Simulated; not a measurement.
## Ga3Os: Electric field gradients

The cell is a Materials Project structure (computed, not necessarily an observed phase).

```
Ga Os
1.0
     6.48604    0.00000    0.00000
     0.00000    6.48604    0.00000
     0.00000    0.00000    6.79483
Ga Os
12 4
Direct
  0.65438 0.34562 0.73390
  0.65438 0.34562 0.26610
  0.84562 0.84562 0.76610
  0.15438 0.15438 0.76610
  0.00000 0.50000 0.00000
  0.50000 0.00000 0.50000
  0.84562 0.84562 0.23390
  0.34562 0.65438 0.73390
  0.15438 0.15438 0.23390
  0.50000 0.00000 0.00000
  0.34562 0.65438 0.26610
  0.00000 0.50000 0.50000
  0.83877 0.16123 0.00000
  0.66123 0.66123 0.50000
  0.16123 0.83877 0.00000
  0.33877 0.33877 0.50000
```

Atom numbers follow the list; atoms alike are taken as one site, whose name carries the number of the first.

Computed with an electronic-structure code: DFT, r2SCAN, plane waves and PAW, scalar-relativistic, 500 eV cutoff, Γ-centred 5×5×5 k-points, Fermi–Dirac smearing 0.05 eV.

V_zz is the principal component of the electric field gradient with the largest magnitude, η = (V_xx − V_yy)/V_zz and C_Q = eQV_zz/h. Directions are in the Cartesian axes of the cell vectors above, for the atom listed; none is given where the gradient is under 0.02 or η is above 0.95.

```
site  first atom                                                         first shell  V_zz (10²¹ V/m²)     η  direction of V_zz (x, y, z)
 Ga1           1  3 Os at 2.48–2.59 Å, 6 Ga at 2.83–3.18 Å; also 5 Ga at 3.48–3.62 Å             18.28  0.91              -0.52 0.52 0.68
 Ga5           5                2 Os at 2.43 Å, angle 180°; also 8 Ga at 2.92–3.05 Å             -25.5  0.10               0.34 0.94 0.00
  Os          13                                 8 Ga at 2.43–2.59 Å, 1 Os at 2.96 Å             -5.01  0.01               0.71 0.71 0.00
```

At Ga5 V_zz points along the line of its two bonds (within 6°).

Spin–orbit coupling is left out, which by the program's warning shifts gradients at and beside Os by some per cent, and by up to a factor of two.

The run took 2.2 min of wall time (2.2 min of CPU time) and 1.4 GiB at its peak, on 1 thread of Arm Neoverse V1 (aarch64; 8 cores open to the job, memory cap 2.5 GiB, no GPU), a shared host with a load of 0.3 a core.
